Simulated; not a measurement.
VCo (CsCl type, Pm-3m), DFT-r²SCAN with PAW potentials, all energies at zero smearing, with the estimated change up to a 700 eV cutoff added, with one set of potentials and settings (totals compare only within such a set). Cell of 2 atoms (1 V, 1 Co): -8048.934 eV.

```tsv
element	reference phase	E (eV/atom)
V	Im-3m, 1 atoms in the cell	-2917.0669
Co	Fm-3m, 1 atoms in the cell, spin-polarised	-5131.5584
```

Formation energy per atom, worked out: (-8048.934 − 1×(-2917.0669) − 1×(-5131.5584))/2 = -0.154 eV/atom (-15 kJ per mol of atoms), at 0 K, without zero-point energy or fitted corrections.

The workflow started from a Materials Project entry (that database holds measured and hypothetical structures alike); the Crystallography Open Database copy checked does not list it. With V and Co taken as one species the cell has the higher symmetry Im-3m, so it may be an ordered model of a mixed-site phase. Its standing as an ambient phase is unchecked. The r²SCAN relaxation kept the symmetry of its start; its stability against distortions is not shown here. The final state is ferromagnetic, chosen from 5 collinear starts compared on coarse meshes (ties went to the first, and starts can fall back to one state), not a proven ground state. Other orbital occupations within this spin state were not tried. The references are the lowest solids computed at this level, not always the standard phases.

Potentials: the later of the program's two PAW sets.
